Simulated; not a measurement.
FSi2:
```
FSi2
1.0
    3.90345     0.00000     0.00000
   -1.95172     3.38048     0.00000
    0.00000     0.00000    40.00000
Si F
4 2
Cartesian
  1.95172   1.12683  18.07321
  0.00000   0.00000  18.81809
  0.00000   0.00000  21.18191
  0.00000   2.25366  21.92679
  1.95172   1.12683  16.45204
  0.00000   2.25366  23.54796
```
Free-standing layer in the xy plane with vacuum along z and no interaction between images.

Relaxed with PBE.

### Question
Tabulate the total density of states from PBE (plane waves, PAW).

### Answer
States/eV per cell of 6 atoms, means over 0.25 eV bins, energy of the bin centre from the valence-band maximum.

```csv
E (eV),total
-7.85,1.81
-7.60,1.71
-7.35,2.15
-7.10,1.95
-6.85,3.27
-6.60,3.27
-6.35,1.45
-6.10,0.00
-5.85,1.95
-5.60,6.63
-5.35,12.62
-5.10,12.17
-4.85,3.03
-4.60,3.02
-4.35,1.64
-4.10,1.22
-3.85,1.03
-3.60,0.97
-3.35,1.31
-3.10,1.49
-2.85,1.61
-2.60,1.79
-2.35,3.81
-2.10,4.06
-1.85,4.82
-1.60,2.11
-1.35,1.80
-1.10,1.91
-0.85,1.28
-0.60,0.72
-0.35,0.60
-0.10,0.42
0.15,0.00
0.40,0.00
0.65,0.00
0.90,0.00
1.15,0.39
1.40,0.92
1.65,1.52
1.90,2.59
2.15,2.38
2.40,3.97
2.65,3.28
2.90,2.20
3.15,2.21
3.40,2.67
3.65,3.18
3.90,3.94
4.15,3.27
4.40,2.75
4.65,3.15
4.90,2.53
5.15,2.15
5.40,2.52
5.65,2.44
5.90,2.79
```

Space group P-3m1 (diamond (111) sheet of 2 bilayers). The layer was typed in or built on a layer type; whether it exists free-standing was not checked. The PBE relaxation kept the symmetry of its start; whether a distortion lowers the energy is not shown.

Potentials: the later of the program's two PAW sets.
